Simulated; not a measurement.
Crystals of one structure type (rock salt), relaxed and computed with DFT-r²SCAN with PAW potentials.

| crystal | a (Å) | gap (eV) | ΔH_f (eV/atom) | spin order, net moment (μB/atom) |
|---|---|---|---|---|
| TiN | 4.233 | none | -1.93 | not spin-polarised |
| VN | 4.104 | none | -1.14 | ferromagnetic; net 0.17 |
| YN | 4.896 | 0.58 | -1.97 | not spin-polarised |
| LaN | 5.305 | 0.20 | -1.51 | not spin-polarised |

Spin orders computed, not proven ground states: VN, rock salt ferromagnetic. Built on a structure type that need not be the filed one of that space group: LaN, rock salt. Standing as an ambient phase not checked: LaN, rock salt. All cells were relaxed under the symmetry of their starts (and spin orders); stability against distortions was not tested throughout. Rows with no word on spin ran without spin polarisation. Scalar-relativistic: spin–orbit coupling is off unless named, which matters more the heavier the elements.

Potentials: the earlier of the program's two PAW sets. The files were generated under PBE; for other functionals the program regenerates the frozen cores, and for LDA and PBEsol the local potential too.

Formation energies count from the lowest solids of the elements computed at the same level, not from gases.
